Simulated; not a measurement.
With PBEsol in a plane-wave PAW code, ZnGeN2 in the orthorhombic phase (Pna2_1; N on 4a, Zn on 4a, Ge on 4a, N on 4a) relaxes to a = 5.446 Å, b = 6.409 Å, c = 5.187 Å. N on 4a has 4 nearest neighbours from 1.86 Å (tetrahedral); Zn has 4 nearest neighbours from 2.02 Å (tetrahedral); Ge has 4 nearest neighbours from 1.86 Å (tetrahedral); N on 4a has 4 nearest neighbours from 1.87 Å (tetrahedral). Its formation energy from the elements is -0.30 eV/atom, with no fitted shifts.

The Kohn–Sham gap is 1.81 eV (direct). The valence maximum lies at Γ and the conduction minimum at Γ. The screened hybrid HSE06 puts the gap at 3.22 eV. Gap from PBEsol with spin–orbit coupling: 1.81 eV. The electron mass is 0.17, 0.19, 0.19 mₑ (principal values). The hole mass is 0.18, 2.5, 2.9 mₑ (principal values).

The bulk modulus is 180 GPa. The elastic constants imply a Debye temperature near 592 K.

The cell was relaxed with PBEsol under the symmetry of its start. The references are the lowest solids computed at this level, not always the standard phases (solids in place of the gases). Scalar-relativistic: spin–orbit coupling is off unless named, which matters more the heavier the elements.

Potentials: the later of the program's two PAW sets.
